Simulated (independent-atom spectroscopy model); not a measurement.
# Ti₄Bi₂O₁₁: X-ray fluorescence

Material: Ti₄Bi₂O₁₁, density 6.284 g/cm³ (from a DFT-relaxed cell). Simulated primary fluorescence of a thick homogeneous sample (Sherman equation, xraylib cascade cross sections); no secondary enhancement or detector response. Only a fixed set of main lines is modelled (Kα, Kβ; from Sc Lℓ, Lη, Lα, Lβ1-4,6,15, Lγ1-3; from Gd Mα and Mβ, which are rough), and Siegbahn partners within 80 eV are merged at their weighted mean. Lines under 1 keV or 0.3 % are left out.

Conditions: 15 keV photons, incidence 30°, take-off 60° from the surface.

```
energy (keV)  assignment  relative intensity  depth (μm)
       2.422    Bi Mα1,2                 3.6         1.7
       2.525       Bi Mβ                 1.4         1.8
       4.509    Ti Kα1,2                 5.0         2.0
       4.932    Ti Kβ1,3                0.77         2.4
       9.419       Bi Lℓ                 5.1         5.7
      10.731      Bi Lα2                11.2         6.7
      10.839      Bi Lα1               100.0         6.7
      12.480      Bi Lβ6                 1.7         7.7
      12.976   Bi Lβ2,15                25.3         7.9
```

The depth is the 1/e sampling depth of each line in this geometry.

Problem. How do the shares of the listed intensity compare with the atomic fractions?

Solution. Bi: 96.3 % of the intensity, 11.8 % of the atoms; Ti: 3.7 % of the intensity, 23.5 % of the atoms. Excitation, fluorescence yield and absorption in the matrix differ from line to line. No peak is listed for O (not excited, outside the range or under the cut).
